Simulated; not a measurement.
Input file:

```yaml
crystal:
  lattice:
    - [-3.0882402448, 3.0882402448, 6.2515804082]
    - [3.0882402448, -3.0882402448, 6.2515804082]
    - [3.0882402448, 3.0882402448, -6.2515804082]
  atoms:
    - { symbol: K, position: [0.0, 0.0, 0.0] }
    - { symbol: Ba, position: [0.75, 0.25, 0.5] }
    - { symbol: Ba, position: [0.25, 0.75, 0.5] }
    - { symbol: Ba, position: [0.5, 0.5, 0.0] }
basis:
  ecutwfc: 420
kpoints:
  mp_grid: { grid: [10, 10, 10] }
hamiltonian:
  xc: pbe
scf:
  occupations: { method: gaussian, width: 0.1 }
output:
  forces: true
  stress: true
  eigenvalues: true
```

Command:
```bash
dft run input.yaml --threads 1 --pin off --max-ram 1331MiB --backend cpu --events-out ev --progress --plain --runs-dir out
```

Computed with DFT PBE, scalar-relativistic, plane waves, PAW.

Abridged output (final results; tables in files aren't shown):

```
SCF 1 converged in 7 iterations: F = -19385.932571 eV  dr2 = 1.10e-8
SCF converged after 7 iterations
Free energy (F): -19385.932571 eV
Harris-Foulkes:  -19385.932571 eV  (|F-HF|=3.76e-9)
Internal energy: -19385.905569 eV  (E = F + TS)
E sigma→0 (E₀):  -19385.919070 eV
Entropy (-TS):   -0.027002 eV (-6.750 meV/atom)
Fermi energy:    5.382120 eV
--- Per-component energies (eV) ---
  E_band       = -375.461816
  E_kinetic    = 752.964614
  E_local      = -1796.134052  (includes V_loc(G=0)·N_el)
  E_nonlocal   = 184.782865
  E_hartree    = 592.007349
  E_xc         = -633.918848
  E_vxc        = -564.624305  (∫ρ·V_xc dr)
  E_paw        = -16459.541705  (= ΣΔE_a)
  E_vpaw       = -136.462468  (= ΣTr[D̂ρ^β])
  E_aug_tail   = -0.000008  (compensation charges beyond the density's cutoff)
  E_ewald      = -2026.065783
  E_smearing   = -0.027002  (= −TS)
--- Forces (eV/Å), atoms counted from 1 ---
  atom   1  K      0.00000000     0.00000000     0.00000000
  atom   2  Ba     0.00000000     0.00000000     0.00000000
  atom   3  Ba     0.00000000     0.00000000     0.00000000
  atom   4  Ba     0.00000000     0.00000000     0.00000000
--- Stress (GPa, compression-positive) ---
        0.923321       0.000000       0.000000
        0.000000       0.923321       0.000000
        0.000000       0.000000       1.060588
  P = ⅓ Tr σ = 0.9691 GPa (9.691 kbar)
--- Band table (eV; the first three rows and the last of 102) ---
  k-point 0: bands = ["-25.8532", "-23.6315", "-23.5832", "-23.5792", "-9.3821", "-9.3807", "-9.3807", "-8.9644", "-8.9123", "-8.9123", "-8.8157", "-8.8157", "-8.7643", "-8.6193", "-8.6193", "-8.6164", "2.6527", "4.7497", "5.1486", "5.4793", "5.8599", "5.9983", "5.9983", "6.4388"]
  k-point 1: bands = ["-25.8532", "-23.6294", "-23.5836", "-23.5809", "-9.3826", "-9.3810", "-9.3781", "-8.9782", "-8.8967", "-8.8857", "-8.8378", "-8.8208", "-8.7426", "-8.6487", "-8.6200", "-8.6178", "2.7708", "4.8464", "5.2377", "5.5257", "5.8168", "5.8808", "6.1132", "6.2163"]
  k-point 2: bands = ["-25.8531", "-23.6235", "-23.5852", "-23.5851", "-9.3877", "-9.3789", "-9.3744", "-8.9995", "-8.8708", "-8.8680", "-8.8341", "-8.8149", "-8.7205", "-8.7095", "-8.6313", "-8.6147", "3.1065", "5.0985", "5.3489", "5.4923", "5.7278", "5.7411", "5.9810", "6.3954"]
  k-point 101: bands = ["-25.8531", "-23.6145", "-23.6004", "-23.5793", "-9.3891", "-9.3891", "-9.3649", "-8.9579", "-8.9579", "-8.8336", "-8.7824", "-8.7572", "-8.7285", "-8.7285", "-8.6494", "-8.6494", "3.7566", "4.0595", "4.5746", "4.9787", "5.4729", "5.4729", "5.8355", "6.8172"]
```

Self-consistency was reached.

The PBE single point behind this (4 atoms in its input) took 1.7 min of wall time on one thread (processor not recorded). The program was a development build.
